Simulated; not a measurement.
**Polymorphs of Cs2NdSe**

These are results of DFT PBE, scalar-relativistic, plane waves, PAW, and for the lanthanide a 4f-in-core norm-conserving potential, not measurements. All cells share a 660 eV cutoff and Γ-centred k meshes spaced at most about 0.3 Å⁻¹ (about 0.25 or finer for metals, 2π included). No spin polarisation.

The zero of energy is the elements' standard structures at the same level; no fitted shifts are applied.

All energies are static (0 K, no zero-point motion). Only the structures computed here compete, so a lower one can exist. In P6/mmm, P4/mmm an odd number of valence electrons (the lanthanide is held trivalent, its 4f shell in the core) allows no gap without spin; another valence of the lanthanide, a larger cell or a magnetic state could open one. The reference form of Se is held partly by dispersion forces, which this level lacks.

Invented guesses were relaxed alike, and ends that match in structure were merged. ΔE counts from the first row. Coordination counts Cs or Nd atoms around Se (for each partner element, those within 1.25 times its shortest distance or 1.15 times the sum of covalent radii, where it is the nearest in units of that sum or under 1.3; a plus sign parts groups by distance over the sum of covalent radii). The ends were matched against large subsets of the Crystallography Open Database and the Materials Project, so a missing match doesn't prove that a structure is unreported.

| # | reached from | type and space group | atoms | Å³/atom | coordination | ΔE (meV/atom) | gap on mesh (eV) | in databases |
| --- | --- | --- | --- | --- | --- | --- | --- | --- |
| 1 | CeFeSb2 type (P4/nmm) | P4/nmm (No. 129) | 8 | 68.6 | Se 4+4 | 0 | 0.00 | no match |
| 2 | random cell | P6/mmm (No. 191) | 4 | 58.7 | Se 2+6 | 90 | 0.00 | no match |
| 3 | random cell | P4/mmm (No. 123) | 4 | 43.4 | Se 10 | 397 | 0.00 | no match |
| 4 | GaCuO2 type (P6_3/mmc) | P6_3/mmc (No. 194) | 8 | 50.9 | Se 2 | 906 | 0.00 | no match |

The lowest: Space group P4/nmm (No. 129), tetragonal, a = 5.779 Å, c = 16.427 Å. Cs on a site of symmetry -4m2 has 4 Cs at 4.09 Å; around Cs on a site of symmetry 4mm lie 1 Nd at 4.21 Å and 4 Se at 4.68 Å; Nd has 4 Se at 2.94 Å, 1 Cs at 4.21 Å and 4 Nd at 4.22 Å; Se has 4 Nd at 2.94 Å, 4 Se at 4.09 Å and 4 Cs at 4.68 Å. Its energy over the elements is −0.54 eV/atom. It lies below the elements, which doesn't yet make it stable against other compounds or structures. An observed structure of this formula, if there is one, may be missing.

```cif
data_structure
_symmetry_space_group_name_H-M 'P4/nmm:1'
_symmetry_Int_Tables_number 129
_cell_length_a 5.7787
_cell_length_b 5.7787
_cell_length_c 16.4267
_cell_angle_alpha 90.000
_cell_angle_beta 90.000
_cell_angle_gamma 90.000
_cell_volume 548.54
loop_
_atom_site_label
_atom_site_type_symbol
_atom_site_symmetry_multiplicity
_atom_site_Wyckoff_symbol
_atom_site_fract_x
_atom_site_fract_y
_atom_site_fract_z
_atom_site_occupancy
Cs1 Cs 2 a 0.50000 0.50000 0.00000 1
Cs2 Cs 2 c 0.00000 0.50000 0.27566 1
Nd1 Nd 2 c 0.00000 0.50000 0.53200 1
Se1 Se 2 b 0.50000 0.50000 0.50000 1
```

The second: Space group P6/mmm (No. 191), hexagonal, a = 6.938 Å, c = 5.632 Å. Around Cs lie 3 Cs at 4.01 Å and 3 Se at 4.01 Å; Nd has 2 Se at 2.82 Å, 12 Cs at 4.90 Å and 2 Nd at 5.63 Å; Se is surrounded by 2 Nd at 2.82 Å and 6 Cs at 4.01 Å. Counting Cs or Nd atoms around Se, the first has Se 4+4 and the second has Se 2+6. Cells relaxed within their symmetry can be saddle points. Some candidate types were left out of the draw beforehand, so a known form may be missing.

The lanthanide is trivalent by construction, without f bands, f moments or other valences. The reference runs of the other elements, and any phases without the lanthanide, used 420 eV, which shifts energies against them by under 10 meV/atom. The lanthanide's reference is the lowest of its hcp, dhcp and fcc cells.
